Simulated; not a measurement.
# How far is this BeCd2Te3 from the hull?

These are results of DFT PBE, scalar-relativistic, plane waves, PAW, not measurements. Settings: cutoff 420 eV, Γ-centred meshes spaced at most about 0.3 Å⁻¹, and about 0.25 Å⁻¹ or finer for metals (2π included), Gaussian smearing. No spin polarisation.

Formation energies are uncorrected and refer to the elements' standard structures at the same level.

These are static total energies at zero pressure. These runs have no spin–orbit coupling, which can matter for Te. The reference form of Te is held partly by dispersion forces, which this level lacks.

The competitors are the elements and 3 reference phases of this chemical system (from databases or known types: BeTe, CdTe, CdTe2), relaxed at the same level; other known phases may be missing.

The candidate was reached from: Al3Ni2Pt type (P4/mmm).

```cif
data_structure
_symmetry_space_group_name_H-M 'P4/mmm'
_symmetry_Int_Tables_number 123
_cell_length_a 3.5155
_cell_length_b 3.5155
_cell_length_c 11.9479
_cell_angle_alpha 90.000
_cell_angle_beta 90.000
_cell_angle_gamma 90.000
_cell_volume 147.66
loop_
_atom_site_label
_atom_site_type_symbol
_atom_site_symmetry_multiplicity
_atom_site_Wyckoff_symbol
_atom_site_fract_x
_atom_site_fract_y
_atom_site_fract_z
_atom_site_occupancy
Be1 Be 1 a 0.00000 0.00000 0.00000 1
Cd1 Cd 2 g 0.00000 0.00000 0.31916 1
Te1 Te 2 h 0.50000 0.50000 0.13089 1
Te2 Te 1 d 0.50000 0.50000 0.50000 1
```

The lowest competing mixture at this composition:

```tsv
phase	space group	source	share of atoms	ΔE_f (eV/atom)
BeTe	F-43m (No. 216)	COD	0.3333	-0.361
CdTe	F-43m (No. 216)	COD	0.6667	-0.464
```

Question: What are the hull's energy here, the candidate's formation energy and its margin?

Answer: The hull lies at -0.430 eV/atom, the weighted sum of the last column. The candidate has 0.322 eV/atom, which is 0.75 eV/atom above it. The candidate matches no cell in the subsets of the Crystallography Open Database and the Materials Project at hand. The margin is far too high for a likely synthesis.
